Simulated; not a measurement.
MgSe (zinc blende, F-43m) under volume change, r²SCAN in a plane-wave PAW code, scaled uniformly.

```json
[
 {"V (Å³/atom)": "23.924", "E − E(relaxed) (meV/atom)": "38.6", "P (GPa)": "5.66", "gap on the k-mesh (eV)": "3.79"},
 {"V (Å³/atom)": "24.713", "E − E(relaxed) (meV/atom)": "?", "P (GPa)": "?", "gap on the k-mesh (eV)": "?"},
 {"V (Å³/atom)": "25.502", "E − E(relaxed) (meV/atom)": "3.9", "P (GPa)": "1.61", "gap on the k-mesh (eV)": "3.48"},
 {"V (Å³/atom)": "26.290", "E − E(relaxed) (meV/atom)": "0.0", "P (GPa)": "0.00", "gap on the k-mesh (eV)": "3.33"},
 {"V (Å³/atom)": "27.079", "E − E(relaxed) (meV/atom)": "?", "P (GPa)": "?", "gap on the k-mesh (eV)": "?"},
 {"V (Å³/atom)": "27.868", "E − E(relaxed) (meV/atom)": "13.3", "P (GPa)": "-2.57", "gap on the k-mesh (eV)": "3.07"},
 {"V (Å³/atom)": "28.657", "E − E(relaxed) (meV/atom)": "28.5", "P (GPa)": "-3.59", "gap on the k-mesh (eV)": "2.95"}
]
```

### Question
What belongs in the gaps?

### Answer

- 27.079, E − E(relaxed) (meV/atom): 3.5
- 27.079, P (GPa): -1.38
- 27.079, gap on the k-mesh (eV): 3.20
- 24.713, E − E(relaxed) (meV/atom): 16.3
- 24.713, P (GPa): 3.48
- 24.713, gap on the k-mesh (eV): 3.63

### Question
What does a third-order Birch–Murnaghan fit give for V₀, B₀ and B′?

### Answer
V₀ = 26.29 Å³/atom, B₀ = 49.6 GPa, B′ = 4.0.

### Question
How does the gap respond to pressure near equilibrium?

### Answer
dE_g/d ln V ≈ -4.7 eV, so dE_g/dP = −(dE_g/d ln V)/B₀ ≈ 94 meV/GPa (for the gap sampled on this mesh).

The first step of the workflow began from a Materials Project structure, measured or hypothetical; the Crystallography Open Database copy checked does not list it. COD files the formula under space group No. 225, so this cell is another polymorph or a model. Its standing as an ambient phase is unchecked. The r²SCAN relaxation kept the symmetry of its start; whether a distortion lowers the energy is not shown. Spin–orbit coupling is left out wherever it is not named.

Potentials: the later of the program's two PAW sets.
